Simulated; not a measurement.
An input:

Input:
```yaml
crystal:
  lattice:
    - [2.9500000255, 0.0, 0.0]
    - [-1.4750000127, 2.5547749632, 0.0]
    - [0.0, 0.0, 4.6846]
  atoms:
    - { symbol: Ti, position: [0.3333333333, 0.6666666667, 0.75] }
    - { symbol: Ti, position: [0.6666666667, 0.3333333333, 0.25] }
kpoints:
  mp_grid: { grid: [13, 13, 7] }
basis: { xc_grid: 2 }
hamiltonian:
  xc: lda
  pseudopotentials: { kind: paw }
scf:
  occupations: { method: gaussian, width: 0.1 }
relax:
  f_tol: 0.02
  max_steps: 150
  cell: {}
output: { eigenvalues: true }
```

Question: How many symmetry operations and irreducible k-points will the run report?

Answer: 24 operations, 84 of 1183 k-points.

Question: With a cutoff of 420 eV, how many plane waves at Γ?

Answer: 687.

It took very roughly 15 core-seconds on shared server cores.

Space group P6_3/mmc (hcp (Mg type)). Symmetry was held in the LDA relaxation. The run is not spin-polarised.

Potentials: the later of the program's two PAW sets.

The program is a plane-wave DFT code.
